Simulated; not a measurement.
I (molecular I2 type, Cmce) at seven volumes, DFT-r²SCAN with PAW potentials, shape and atoms relaxed at each. One row is withheld.

```csv
V (Å³/atom),P (GPa),gap on the k-mesh (eV)
40.230,1.02,1.16
41.556,0.59,1.20
42.883,0.26,1.23
44.209,0.00,1.25
45.535,-0.20,1.27
46.862,-0.34,1.29
48.188,?,?
```

### Question
Fit the shown pressures and predict the withheld one.

### Answer
P = (3/2)B₀(x^(7/2) − x^(5/2))[1 + (3/4)(B′ − 4)(x − 1)] with x = (V₀/V)^(2/3). Least squares on the six rows gives V₀ = 44.209 Å³/atom, B₀ = 7.5 GPa, B′ = 8.08. At V = 48.188, x = 0.9442 and P = -0.45 GPa. The run itself gave -0.43 GPa.

### Question
Do the same for the gap.

### Answer
A parabola in y = ln(V/V₀) gives E_g = 1.25 + (0.7)y + (-2)y² eV; at y = 0.0862 that is 1.30 eV. The run gave 1.28 eV.

The cell was relaxed with r²SCAN under the symmetry of its start. A crystal of weakly bound molecules computed without a dispersion correction: the cell and the soft elastic constants depend strongly on that. Spin–orbit coupling is left out wherever it is not named.

Potentials: the later of the program's two PAW sets.
